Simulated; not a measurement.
### Question
Each is relaxed and computed with an electronic-structure code at the r²SCAN level (PAW). Which is the only metal?
A) Cs2KMnF6, I4/mmm (Pearson symbol tI20)
B) Rb2P2Pd, Cmcm (Rb on 4c, Rb on 4c, P on 8g, Pd on 4a)
C) KLaGeS4, P2_1 (Pearson symbol mP14)
D) LaGe2Pd2, I4/mmm (La on 2a, Ge on 4e, Pd on 4d)

### Answer
D, LaGe2Pd2, I4/mmm (La on 2a, Ge on 4e, Pd on 4d). LaGe2Pd2: metal; KLaGeS4: gap 2.84 eV (indirect); Rb2P2Pd: gap 1.25 eV (indirect); Cs2KMnF6: gap 1.19 eV. Spin orders computed, not proven ground states: Cs2KMnF6, I4/mmm (Pearson symbol tI20) ferromagnetic. Standing as an ambient phase not checked: LaGe2Pd2, I4/mmm (La on 2a, Ge on 4e, Pd on 4d); KLaGeS4, P2_1 (Pearson symbol mP14); Rb2P2Pd, Cmcm (Rb on 4c, Rb on 4c, P on 8g, Pd on 4a); Cs2KMnF6, I4/mmm (Pearson symbol tI20). All cells were relaxed under the symmetry of their starts (and spin orders); stability against distortions was not tested throughout. Rows with no word on spin ran without spin polarisation. No Hubbard U is applied. Spin–orbit coupling is left out wherever it is not named.

Potentials: the later of the program's two PAW sets.
